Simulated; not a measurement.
Values for one crystal, relaxed and computed with plane-wave PAW PBEsol; other levels are named.

| Item | Result |
|---|---|
| Volume per atom | 8.93 Å³ |
| Electronic character | metallic (no gap) |
| Formation energy from the elements (no fitted shifts) | 833 meV/atom |
| Zone-centre stability | unstable, softest mode 596i cm⁻¹ |
| Density of states at the Fermi level | 0.07 states/eV per atom (mean over ±0.08 eV) |
| Bulk modulus (Birch–Murnaghan fit) | 168 GPa |
| Highest zone-centre frequency | 1417 cm⁻¹ |

**Question.** Which compound is it?
(A) AlC2N, R3m (Al on 3a, N on 3a, C on 3a, C on 3a)
(B) Mn4N, Pm-3m (Mn on 1a, Mn on 3c, N on 1b)
(C) AlSiGeN, R3m (Al on 3a, N on 3a, Ge on 3a, Si on 3a)
(D) ZrN, rock salt

**Answer.** A, AlC2N, R3m (Al on 3a, N on 3a, C on 3a, C on 3a)

The start of the workflow was typed in or built on a structure type; neither database checked (COD, Materials Project) lists it. Whether it is the stable phase at ambient conditions was not checked. The cell was relaxed with PBEsol under the symmetry of its start. Its formation energy is positive at this level, so the cell may be metastable or incomplete. As this level gives no gap, phonon frequencies hold no LO–TO term and depend on the k-mesh and smearing (Fermi–Dirac, 0.1 eV here). The references are the lowest solids computed at this level, not always the standard phases (solids in place of the gases).

Potentials: the earlier of the program's two PAW sets. The files were generated under PBE; for other functionals the program regenerates the frozen cores, and for LDA and PBEsol the local potential too.
